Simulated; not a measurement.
Input file for the program:

Input:
```yaml
crystal:
  lattice:
    - [2.4493345583, 1.4141239666, 4.1714593292]
    - [-2.4493345583, 1.4141239666, 4.1714593292]
    - [0.0, -2.8282479332, 4.1714593292]
  atoms:
    - { symbol: B, position: [0.0098742752, 0.6544088254, 0.0098742752] }
    - { symbol: B, position: [0.9901257248, 0.3455911746, 0.9901257248] }
    - { symbol: B, position: [0.0098742752, 0.0098742752, 0.6544088254] }
    - { symbol: B, position: [0.9901257248, 0.9901257248, 0.3455911746] }
    - { symbol: B, position: [0.6544088254, 0.0098742752, 0.0098742752] }
    - { symbol: B, position: [0.3455911746, 0.9901257248, 0.9901257248] }
    - { symbol: B, position: [0.2205066253, 0.631751395, 0.2205066253] }
    - { symbol: B, position: [0.7794933747, 0.368248605, 0.7794933747] }
    - { symbol: B, position: [0.2205066253, 0.2205066253, 0.631751395] }
    - { symbol: B, position: [0.7794933747, 0.7794933747, 0.368248605] }
    - { symbol: B, position: [0.631751395, 0.2205066253, 0.2205066253] }
    - { symbol: B, position: [0.368248605, 0.7794933747, 0.7794933747] }
kpoints:
  mp_grid: { grid: [7, 7, 7] }
  band_path:
    path:
      - [[0.0, 0.0, 0.0], [0.5, 0.5, 0.5], [0.7567194142, 0.2432805858, 0.5]]  # Γ-T-H_2
      - [[0.5, -0.2432805858, 0.2432805858], [0.5, 0.0, 0.0], [0.0, 0.0, 0.0], [0.3716402929, -0.3716402929, 0.0]]  # H_0-L-Γ-S_0
      - [[0.6283597071, 0.0, 0.3716402929], [0.5, 0.0, 0.5], [0.0, 0.0, 0.0]]  # S_2-F-Γ
      - [VBM, CBM]
    npoints: 16
hamiltonian:
  xc: r2scan
  pseudopotentials: { kind: paw }
scf:
  n_extra_bands: 24
  convergence: { dr2_threshold: 0.0000000001 }
  occupations: { method: fixed }
checkpoint: { write: static.run }
output:
  forces: true
  stress: true
  eigenvalues: true
  cutoff_correction: 700 eV
  dos:
    e_range: [-15.0, 12.0]
    de: 0.05
    nscf_kmesh: { grid: [11, 11, 11] }
    projected: { site_lists: { cell: [B] } }
```

Output (shortened):

```
Pseudopotential: B, paw, valence charge 3
Functional definition: r2SCAN
Crystal: 12 atoms, lattice volume = 86.691 Å³
Basis set: ecut = 500 eV, 2193 PW (Γ), exchange–correlation on 160×160×160 points (64 copies of the dense FFT grid, shifted against one another)
Bands: 42, of which v1, the nominal top of the filled ones, is band 18 counted from 1 (17 counted from 0)
Symmetry: 12 space group operations
Space group: R-3m (ITA 166), of the structure as read, at distance tolerance 4.4e-5 Å
k-points: 44 of 343
SCF iter   1: F=—  HF=-1878.336444 eV  |F-HF|=—  |Δ(HF+E_count)|=         —  Δρ=8.47e-3  dr2=4.91e-2  dr2_τ=1.69e0  ethr=1.77e-3  ⟨swp⟩=5.0  Hψ=7000  notcnv=0  defer=957
preconditioner: auto → none
SCF iter   2: F=—  HF=-1878.644580 eV  |F-HF|=—  |Δ(HF+E_count)|=   3.08e-1  Δρ=5.08e-3  dr2=1.16e-2  dr2_τ=2.92e-4  ethr=1.36e-4  ⟨swp⟩=2.0  Hψ=3086  notcnv=0  defer=962
SCF iter   3: F=—  HF=-1878.648675 eV  |F-HF|=—  |Δ(HF+E_count)|=   4.10e-3  Δρ=1.44e-3  dr2=3.31e-3  dr2_τ=1.66e-4  ethr=3.23e-5  ⟨swp⟩=2.0  Hψ=1888  notcnv=0  defer=964
SCF iter   4: F=—  HF=-1878.648022 eV  |F-HF|=—  |Δ(HF+E_count)|=   6.52e-4  Δρ=2.62e-4  dr2=8.29e-5  dr2_τ=6.78e-6  ethr=9.20e-6  ⟨swp⟩=2.0  Hψ=1726  notcnv=0  defer=964
SCF iter   5: F=—  HF=-1878.648011 eV  |F-HF|=—  |Δ(HF+E_count)|=   1.13e-5  Δρ=9.53e-5  dr2=4.02e-6  dr2_τ=2.17e-7  ethr=2.30e-7  ⟨swp⟩=2.0  Hψ=1772  notcnv=0  defer=868
SCF iter   6: F=—  HF=-1878.648014 eV  |F-HF|=—  |Δ(HF+E_count)|=   3.12e-6  Δρ=2.25e-5  dr2=3.15e-7  dr2_τ=1.56e-8  ethr=1.12e-8  ⟨swp⟩=2.0  Hψ=1785  notcnv=0  defer=820
SCF iter   7: F=—  HF=-1878.648014 eV  |F-HF|=—  |Δ(HF+E_count)|=   2.09e-7  Δρ=5.50e-6  dr2=1.37e-8  dr2_τ=5.88e-10  ethr=8.76e-10  ⟨swp⟩=2.0  Hψ=1870  notcnv=0  defer=812
SCF iter   8: F=—  HF=-1878.648014 eV  |F-HF|=—  |Δ(HF+E_count)|=   1.24e-8  Δρ=9.63e-7  dr2=3.35e-10  dr2_τ=1.41e-11  ethr=3.79e-11  ⟨swp⟩=2.0  Hψ=1819  notcnv=0  defer=812
SCF iter   9: F=-1878.648014 eV  HF=-1878.648014 eV  |F-HF|=7.73e-12  |Δ(HF+E_count)|=  4.69e-10  Δρ=9.94e-8  dr2=3.70e-12  dr2_τ=1.86e-13  ethr=1.00e-12  ⟨swp⟩=12.8  Hψ=12155  notcnv=0
SCF 1 converged in 9 iterations: F = -1878.648014 eV  dr2 = 3.70e-12
NSCF: frozen V_eff on 32 k-points
NSCF: frozen V_eff on 32 k-points
NSCF: frozen V_eff on 32 k-points
NSCF: frozen V_eff on 32 k-points
NSCF: frozen V_eff on 32 k-points
NSCF: frozen V_eff on 10 k-points
NSCF: frozen V_eff on 8 k-points
NSCF: frozen V_eff on 18 k-points
NSCF: frozen V_eff on 13 k-points
NSCF: frozen V_eff on 7 k-points
NSCF: frozen V_eff on 13 k-points
NSCF: frozen V_eff on 4 k-points
NSCF: frozen V_eff on 10 k-points
NSCF: frozen V_eff on 4 k-points
NSCF: frozen V_eff on 10 k-points
NSCF: frozen V_eff on 4 k-points
NSCF: frozen V_eff on 132 k-points
NSCF: frozen V_eff on 146 k-points
SCF converged after 9 iterations
Free energy (F): -1878.648014 eV
Harris-Foulkes:  -1878.648014 eV  (|F-HF|=7.73e-12)
Internal energy: -1878.648014 eV  (E = F + TS)
E sigma→0 (E₀):  -1878.648014 eV
Estimated correction to a cutoff of 700 eV: -0.004334 eV
Fermi energy:    9.066818 eV
--- Per-component energies (eV) ---
  E_band       = 79.324315
  E_kinetic    = 596.936460
  E_local      = -366.673355  (includes V_loc(G=0)·N_el)
  E_nonlocal   = 133.122057
  E_hartree    = 112.477872
  E_xc         = -379.560465
  E_vxc        = -499.066620  (∫ρ·V_xc dr)
  E_paw        = -960.702149  (= ΣΔE_a)
  E_vpaw       = -33.562739  (= ΣTr[D̂ρ^β])
  E_aug_tail   = -0.000018  (compensation charges beyond the density's cutoff)
  E_vtau       = 23.612790  (kinetic-family band-sum trace: ∫τ·v_τ [+ j·A + Jᵃ·Aᵃ] dr)
  E_ewald      = -1014.027113
  E_core_change = -0.221305  (= ΣΔE_core)
  E_smearing   =  0.000000  (= −TS)
  E_closure    = 0.000000  (closes the sum)
  Σ components = -1878.648014   (vs F -1878.648014, Δ=0.00e0)
  [band-id]    e_kinetic+e_local+e_nonlocal+2·e_hartree+e_vxc+e_vpaw+e_augmentation_tail+e_vtau = 79.324318   (vs E_band 79.324315, Δ=3.40e-6)
--- Forces (eV/Å), atoms counted from 1 ---
  atom   1  B     -0.00112622     0.00065022     0.00121716
  atom   2  B      0.00112622    -0.00065022    -0.00121716
  atom   3  B      0.00000000    -0.00130045     0.00121716
  atom   4  B      0.00000000     0.00130045    -0.00121716
  atom   5  B      0.00112622     0.00065022     0.00121716
  atom   6  B     -0.00112622    -0.00065022    -0.00121716
  atom   7  B     -0.00143430     0.00082809    -0.00009840
  atom   8  B      0.00143430    -0.00082809     0.00009840
  atom   9  B      0.00000000    -0.00165618    -0.00009840
  atom  10  B      0.00000000     0.00165618     0.00009840
  atom  11  B      0.00143430     0.00082809    -0.00009840
  atom  12  B     -0.00143430    -0.00082809     0.00009840
  max |Σ_I F_I| component: 2.15e-17 eV/Å
--- Stress (GPa, compression-positive) ---
       -0.013022       0.000000       0.000000
        0.000000      -0.013022       0.000000
        0.000000       0.000000      -0.012936
  P = ⅓ Tr σ = -0.0130 GPa (-0.130 kbar)
--- Band table (eV; the first three rows and the last of 44) ---
  k-point 0: bands = ["-8.0902", "-2.0565", "-1.7955", "-1.7955", "-0.4995", "0.1144", "0.1144", "0.4260", "2.2067", "2.2067", "2.2948", "3.3069", "4.4556", "4.4556", "7.6977", "8.1709", "8.1709", "8.7056", "10.7611", "13.9937", "13.9937", "14.2005", …
  k-point 1: bands = ["-7.9686", "-2.7354", "-2.1278", "-1.9862", "-0.2959", "0.1934", "0.5404", "0.9123", "1.8147", "1.8781", "3.0288", "3.7802", "4.5130", "5.0231", "7.4376", "7.8587", "7.8615", "8.3634", "10.9531", "13.0135", "13.4198", "14.8341", …
  k-point 2: bands = ["-7.6310", "-3.9925", "-2.2809", "-2.2657", "-0.6823", "0.3255", "1.1993", "1.7395", "1.7719", "2.2586", "3.5068", "4.5869", "5.3744", "6.0188", "6.4209", "6.5014", "7.2618", "8.3836", "11.3698", "12.8046", "13.3002", "14.1334", …
  k-point 43: bands = ["-7.3928", "-4.3063", "-2.9658", "-2.2234", "-0.7308", "0.1986", "0.3501", "2.5002", "2.7638", "2.9626", "3.6042", "5.0634", "5.7359", "5.8351", "6.2508", "6.8678", "7.2337", "8.3374", "11.8442", "12.2796", "12.5412", "13.7538", …
```

Cost: roughly 100 core-seconds on shared cores.

Symmetry was held in the r²SCAN relaxation.

Potentials: the later of the program's two PAW sets.

The program is a plane-wave DFT code.
